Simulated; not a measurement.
Level of theory: DFT, PBEsol, scalar-relativistic, no spin polarisation; plane waves to 600 eV with PAW datasets, Γ-centred 8×8×8 mesh, 0.05 eV Gaussian smearing; PAW files: the program's generated set soft_2.

A crystal of composition XSe, relaxed at this level of theory, gives this pattern between 10° and 80°.

Cu Kα1 powder pattern (kinematic, no thermal factors).
```csv
2θ (°),relative intensity
22.14,24
31.51,100
38.85,8
45.16,19
50.85,12
56.11,40
65.78,13
70.34,6
74.77,18
79.11,4
```

Problem. Which lattice and cell does the pattern come from?

Solution. Cubic, space group Pm-3m (No. 221), a = 4.012 Å, b = 4.012 Å, c = 4.012 Å, α = 90.00°, β = 90.00°, γ = 90.00°. The line positions fix the lattice at most, not the space group, and lines under 1 % of the strongest aren't listed; this is the group of the computed cell.

A compound XSe has these computed properties.

- Band gap: 1.52 eV
- Smallest direct gap: 1.52 eV
- Formation energy from the elements (0 K, uncorrected): -1.80 eV/atom
- Bulk modulus (Birch–Murnaghan): 42 GPa
- Pressure derivative B0′: 4.4
- Shear modulus (Hill): 23 GPa
- Young's modulus: 58 GPa
- Poisson's ratio: 0.27
- Elastically stable: yes

Sites: X on 1a, Se on 1b.

Problem. Which element is X?
A. Fr
B. Ra
C. Ac
D. Th

Solution. B. X is Ra, so the compound is RaSe.

This is a trial structure: the heavier alkaline earths' oxides and chalcogenides take the rock-salt structure.

Kohn–Sham gaps of semilocal functionals lie under measured ones, often by a third or more. No spin–orbit coupling, a notable omission for heavy elements.

Wall time of the runs with 2 atoms in the input, where recorded: PBEsol single point (5 runs), 1.1 to 4.4 s each; PBEsol elastic-constant run, 9.5 s. They ran on 4 threads of Arm Neoverse V1. Launch command: `dft run input.yaml --threads 4 --pin off --max-ram 4096MiB --backend cpu --events-out ev --progress --plain --runs-dir out`. The times give a sense of scale, and aren't a controlled comparison. The hosts were shared, and the program was a development build.
